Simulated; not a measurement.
Input, command and steps of a relaxation.

```yaml
crystal:
  lattice:
    - [2.3940332002, -1.7494327201, 0.0]
    - [2.3940332002, 1.7494327201, 0.0]
    - [-0.8689711302, 0.0, 5.1705739917]
  atoms:
    - { symbol: B, position: [0.0, 0.5, 0.0] }
    - { symbol: B, position: [0.5, 0.0, 0.5] }
    - { symbol: Ir, position: [0.5816, 0.4184, 0.25] }
    - { symbol: Ir, position: [0.4184, 0.5816, 0.75] }
basis:
  ecutwfc: 420
kpoints:
  mp_grid: { grid: [6, 6, 4] }
hamiltonian:
  xc: pbe
scf:
  occupations: { method: gaussian, width: 0.1 }
  lower_state_search: "off"
output:
  forces: true
  stress: true
  eigenvalues: true
relax:
  adjacent_minimum: "off"
  f_tol: 0.04
  max_steps: 70
  cell: { stress_tol: 0.4 }
```

```bash
dft run input.yaml --threads 1 --pin off --max-ram 2560MiB --backend cpu --events-out ev --progress --plain --runs-dir out
```

Method: DFT PBE, scalar-relativistic, plane waves, PAW.

Of 11 frames 10 are shown, positions in Å and forces in eV/Å; the SCF threshold varies from step to step. Steps run on the plane waves of an earlier cell, with a Pulay correction in the pressure. The basis is chosen afresh for the last frame, the zero of the energies, and at times for earlier ones too; energy and pressure step there, also at an unchanged geometry. Here that happened at step 7 (-15 meV/atom, 1.8 GPa); the frames before carry an error of that size.

```xyz
4
Lattice="2.3940 -1.7494 0.0000 2.3940 1.7494 0.0000 -0.8690 0.0000 5.1706" Properties=species:S:1:pos:R:3:forces:R:3 pbc="T T T" step=1 free_energy_over_end_meV_per_atom=281.81 pressure_GPa=42.21
B     1.1970    0.8747    0.0000    0.0000    0.0000    0.0000
B     0.7625   -0.8747    2.5853    0.0000    0.0000    0.0000
Ir    2.1768   -0.2855    1.2926    0.0000    0.2147    0.0000
Ir    1.7423    0.2855    3.8779    0.0000   -0.2147    0.0000
4
Lattice="2.4429 -1.8346 -0.0129 2.4429 1.8346 -0.0129 -0.9146 0.0000 5.3617" Properties=species:S:1:pos:R:3:forces:R:3 pbc="T T T" step=2 free_energy_over_end_meV_per_atom=93.11 pressure_GPa=8.22
B     1.2214    0.9173   -0.0065    0.0000    0.0000    0.0000
B     0.7641   -0.9173    2.6744    0.0000    0.0000    0.0000
Ir    2.2142   -0.2646    1.3275    0.0000    0.4713    0.0000
Ir    1.7569    0.2646    4.0083    0.0000   -0.4713    0.0000
4
Lattice="2.4236 -1.9208 -0.0195 2.4236 1.9208 -0.0195 -0.9218 0.0000 5.3753" Properties=species:S:1:pos:R:3:forces:R:3 pbc="T T T" step=3 free_energy_over_end_meV_per_atom=53.40 pressure_GPa=1.64
B     1.2118    0.9604   -0.0097    0.0000    0.0000    0.0000
B     0.7509   -0.9604    2.6779    0.0000    0.0000    0.0000
Ir    2.1931   -0.2342    1.3243    0.0000    0.3406    0.0000
Ir    1.7323    0.2342    4.0120    0.0000   -0.3406    0.0000
4
Lattice="2.3539 -2.0083 -0.0214 2.3539 2.0083 -0.0214 -0.9006 0.0000 5.3792" Properties=species:S:1:pos:R:3:forces:R:3 pbc="T T T" step=4 free_energy_over_end_meV_per_atom=31.33 pressure_GPa=0.59
B     1.1770    1.0042   -0.0107    0.0000    0.0000    0.0000
B     0.7267   -1.0042    2.6789    0.0000    0.0000    0.0000
Ir    2.1288   -0.2034    1.3234    0.0000    0.1322    0.0000
Ir    1.6785    0.2034    4.0130    0.0000   -0.1322    0.0000
4
Lattice="2.2734 -2.0898 -0.0227 2.2734 2.0898 -0.0227 -0.8743 0.0000 5.4027" Properties=species:S:1:pos:R:3:forces:R:3 pbc="T T T" step=5 free_energy_over_end_meV_per_atom=26.49 pressure_GPa=-1.04
B     1.1367    1.0449   -0.0114    0.0000    0.0000    0.0000
B     0.6996   -1.0449    2.6900    0.0000    0.0000    0.0000
Ir    2.0548   -0.1795    1.3280    0.0000    0.0311    0.0000
Ir    1.6177    0.1795    4.0293    0.0000   -0.0311    0.0000
4
Lattice="2.2907 -2.0689 -0.0186 2.2907 2.0689 -0.0186 -0.8717 0.0000 5.3950" Properties=species:S:1:pos:R:3:forces:R:3 pbc="T T T" step=7 free_energy_over_end_meV_per_atom=10.43 pressure_GPa=1.89
B     1.1454    1.0345   -0.0093    0.0000    0.0000    0.0000
B     0.7095   -1.0345    2.6882    0.0000    0.0000    0.0000
Ir    2.0728   -0.1797    1.3301    0.0000    0.0117    0.0000
Ir    1.6369    0.1797    4.0276    0.0000   -0.0117    0.0000
4
Lattice="2.2554 -2.1276 -0.0031 2.2554 2.1276 -0.0031 -0.8254 0.0000 5.3896" Properties=species:S:1:pos:R:3:forces:R:3 pbc="T T T" step=8 free_energy_over_end_meV_per_atom=3.21 pressure_GPa=1.11
B     1.1277    1.0638   -0.0016    0.0000    0.0000    0.0000
B     0.7150   -1.0638    2.6932    0.0000    0.0000    0.0000
Ir    2.0490   -0.1537    1.3442    0.0000   -0.0368    0.0000
Ir    1.6363    0.1537    4.0390    0.0000    0.0368    0.0000
4
Lattice="2.1933 -2.1948 0.0123 2.1933 2.1948 0.0123 -0.7696 0.0000 5.4223" Properties=species:S:1:pos:R:3:forces:R:3 pbc="T T T" step=9 free_energy_over_end_meV_per_atom=0.74 pressure_GPa=-0.37
B     1.0966    1.0974    0.0061    0.0000    0.0000    0.0000
B     0.7118   -1.0974    2.7173    0.0000    0.0000    0.0000
Ir    2.0009   -0.1259    1.3678    0.0000   -0.0485    0.0000
Ir    1.6161    0.1259    4.0790    0.0000    0.0485    0.0000
4
Lattice="2.2047 -2.1879 0.0163 2.2047 2.1879 0.0163 -0.7651 0.0000 5.4078" Properties=species:S:1:pos:R:3:forces:R:3 pbc="T T T" step=10 free_energy_over_end_meV_per_atom=0.44 pressure_GPa=0.00
B     1.1023    1.0939    0.0081    0.0000    0.0000    0.0000
B     0.7198   -1.0939    2.7121    0.0000    0.0000    0.0000
Ir    2.0134   -0.1290    1.3682    0.0000   -0.0030    0.0000
Ir    1.6309    0.1290    4.0722    0.0000    0.0030    0.0000
4
Lattice="2.2047 -2.1879 0.0163 2.2047 2.1879 0.0163 -0.7651 0.0000 5.4078" Properties=species:S:1:pos:R:3:forces:R:3 pbc="T T T" step=11 free_energy_over_end_meV_per_atom=0.00 pressure_GPa=0.00
B     1.1023    1.0939    0.0081    0.0000    0.0000    0.0000
B     0.7198   -1.0939    2.7121    0.0000    0.0000    0.0000
Ir    2.0134   -0.1290    1.3682    0.0000   -0.0026    0.0000
Ir    1.6309    0.1290    4.0722    0.0000    0.0026    0.0000
```

The start puts this composition into another compound's structure type, which needn't suit it. At the end the space group is C2/c (tolerance 0.05 Å).

The run took 26 s on 1 thread of Intel(R) Xeon(R) Platinum 8488C (Sapphire Rapids), on a shared host, peak memory 0.4 GiB.

The k mesh is coarse. Spin–orbit coupling is left out, which can shift energies with elements as heavy as these.